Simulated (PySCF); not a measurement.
Data sheet of C2H3Br2Cl (SMILES CC(Cl)(Br)Br)

**Molecular properties.** Dipole moment: 1.71 D (PBE/def2-TZVP, PySCF) [1]. Dipole moment: 1.83 D (r2SCAN/def2-TZVP, PySCF) [1]. Highest occupied level: -6.80 eV (PBE/def2-TZVP, PySCF) [1]. Highest occupied level: -7.14 eV (r2SCAN/def2-TZVP, PySCF) [1]. Mean static polarisability: 79.2 bohr³ (PBE/def2-TZVP, PySCF) [1]. Mean static polarisability: 77.4 bohr³ (r2SCAN/def2-TZVP, PySCF) [1]. Orbital gap: 4.13 eV (PBE/def2-TZVP, PySCF) [1]. Orbital gap: 4.55 eV (r2SCAN/def2-TZVP, PySCF) [1].

[1] gas phase, geometry B3LYP-D3(BJ)/def2-SVP.

Levels differ between rows, so values are not all on one footing.
